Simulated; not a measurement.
The relaxed structure here is a generated cell of Y: the first start was made by placing the elements on the sites of a structure type, and the end was not matched to a known phase here, so it may be hypothetical. Known forms of Y include space group No. 194.

A relaxed structure of Y. Level of theory: r2SCAN (plane waves to 500 eV, PAW, scalar-relativistic).

```xyz
2
Lattice="-3.0896 3.0896 1.7176 3.0896 -3.0896 1.7176 3.0896 3.0896 -1.7176" Properties=species:S:1:pos:R:3 pbc="T T T"
Y      0.0000     3.0896     0.8588
Y      0.0000     0.0000     0.0000
```

Task: Determine the symmetry and give the standard cell with its independent sites.

Result: Space group I4₁/amd, origin choice 1 (No. 141); a = b = 6.1791 Å, c = 3.4353 Å, α = β = γ = 90.00°

| atom | site | symmetry | x | y | z |
|---|---|---|---|---|---|
| Y | 4a | -4m2 | 0.0000 | 0.0000 | 0.0000 |

This is the AFLOW prototype A_tI4_141_a (A5, as in Sn).

Task: Give the shortest Y–Y distance.

Result: Y–Y 3.21 Å.

Volume per atom: 32.79 Å³
Band gap: no gap (metallic)
Density of states at the Fermi level: about 1.7 states/eV/atom (0.05 eV Fermi–Dirac broadening, 15×15×15 k-mesh)

No spin polarisation in the result.

The run could not lower the symmetry of its start; a shaken copy of this end point relaxes with r2SCAN to I4/mmm (No. 139) at a tolerance of 0.01 Å, Fm-3m (No. 225) at 0.1 Å, 0.38 eV/atom lower.
